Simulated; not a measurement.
Sc2Al (MoSi2 or CaC2 type), relaxed with PBE (plane waves, PAW): a = b = 3.1678 Å, c = 12.7440 Å, α = β = γ = 90.00°.

```
Property              Value
--------------------  -----
ΔH_f (eV/atom)        -0.31
B₀ by P(V) fit (GPa)   67.4
```

Task: The same phase is relaxed and computed with PBEsol in the same code. What are the cell and these values now?

Result: a = b = 3.132 Å, c = 12.613 Å, α = β = γ = 90.00°.

- ΔH_f (eV/atom): -0.31
- B₀ by P(V) fit (GPa): 71.3

Constructed cells (a structure type filled with these elements, in neither database checked): Sc2Al, MoSi2 or CaC2 type. All cells were relaxed under the symmetry of their starts (and spin orders); stability against distortions was not tested throughout. Rows with no word on spin ran without spin polarisation.

Potentials: the earlier of the program's two PAW sets. The files were generated under PBE; for other functionals the program regenerates the frozen cores, and for LDA and PBEsol the local potential too.

The program is a plane-wave DFT code.

Formation energies count from the lowest solids of the elements computed at the same level, not from gases.
